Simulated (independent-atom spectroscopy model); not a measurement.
## X-ray reflectivity of WS₂ / GaP / GaAs

Model calculation of the specular X-ray reflectivity by Parratt recursion with Névot-Croce roughness and Henke factors; no beam divergence or background; θ is the grazing angle of incidence, not 2θ. Photon energy 8047.8 eV; layers from the top.

```
layer  density (g/cm³)  thickness (nm)  roughness of its top (nm)
  WS₂             7.06            7.29                       0.85
  GaP             3.59            3.47                       0.25
 GaAs             5.32       substrate                       0.37
```

| θ (°) | log₁₀ R |
| --- | --- |
| 0.1 | -0.02 |
| 0.15 | -0.03 |
| 0.2 | -0.04 |
| 0.25 | -0.07 |
| 0.3 | -0.16 |
| 0.35 | -0.70 |
| 0.4 | -0.82 |
| 0.45 | -0.99 |
| 0.5 | -1.23 |
| 0.55 | -1.56 |
| 0.6 | -2.03 |
| 0.65 | -2.77 |
| 0.7 | -4.43 |
| 0.75 | -3.11 |
| 0.8 | -2.76 |
| 0.85 | -2.67 |
| 0.9 | -2.72 |
| 0.95 | -2.86 |
| 1 | -3.09 |
| 1.05 | -3.40 |
| 1.1 | -3.80 |
| 1.15 | -4.30 |
| 1.2 | -4.87 |
| 1.25 | -5.30 |
| 1.3 | -5.34 |
| 1.35 | -5.05 |
| 1.4 | -4.74 |
| 1.45 | -4.50 |
| 1.5 | -4.36 |
| 1.55 | -4.30 |
| 1.6 | -4.31 |
| 1.65 | -4.38 |
| 1.7 | -4.50 |
| 1.75 | -4.65 |
| 1.8 | -4.78 |
| 1.85 | -4.86 |
| 1.9 | -4.87 |
| 1.95 | -4.86 |
| 2 | -4.87 |
| 2.05 | -4.91 |

The reflectivity stays below one half from 0.35° on. Away from its ends the grid shows 2 minima deeper than 0.02 in log₁₀ R, and log₁₀ R is -4.9 at 2.05°.
